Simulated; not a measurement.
## AcOsSi in the BaPtSb-type structure

Computed with an electronic-structure code (plane waves, PAW, 600 eV cutoff): PBEsol, scalar-relativistic, no spin polarisation, Γ-centred 8×8×8 mesh, 0.05 eV Gaussian smearing; PAW files: the program's generated set soft_2.

```
Ac Os Si
1.0
     4.13650    0.00000    0.00000
    -2.06825    3.58232    0.00000
     0.00000    0.00000    4.59198
Ac Os Si
1 1 1
Cartesian
  0.0000 0.0000 0.0000
  2.0683 1.1941 2.2960
  0.0000 2.3882 2.2960
```

The cell came from substitution into a structure type; whether the compound takes it is for experiment to say.

The cell has space group P-6m2 (read at 0.01 Å). In it the stress is 0.01, 0.01, -0.01, 0.00, 0.00, 0.00 GPa and the largest force component 0.000 eV/Å. Each change below starts from this cell, without further relaxation. Stress is in GPa, positive in compression, in the order xx, yy, zz, yz, xz, xy; energies are counted from the cell above and are free energies with the smearing's entropy, which match forces and stress in a metal.

Q: What happens when atom 2 (Os) is moved by 0.08 Å along x?

A: The energy changes by 38.9 meV per cell, and the force on it along the shift is -0.980 eV/Å (−F/u = 12.25 eV/Å²). Stress: 0.65, 0.10, 0.25, 0.00, 0.00, 1.52.
```tsv
atom	Fx (eV/Å)	Fy	Fz
Ac1	0.037	-0.003	0.000
Os2	-0.980	-0.095	0.000
Si3	0.943	0.098	0.000
```
In a harmonic crystal the energy would rise by −½F·u = ½ × 12.25 × 0.08² eV = 39.2 meV, which matches.

Q: A single strain component, atoms carried along, gave the stress 0.00, -0.01, 0.03, 0.00, 0.00, -0.55. Which component, and about how large?

A: An engineering strain of 1 % in xy; the energy changes by 1.2 meV per cell.

These numbers lack spin–orbit coupling. The cell is a metal with an odd number of electrons, and spin polarisation wasn't tried.

Cost: 3 timed runs behind this (PBEsol single point; inputs of 3 atoms) took 16 to 27 s of wall time each, on 4 threads (processor not recorded). The program was a development build.
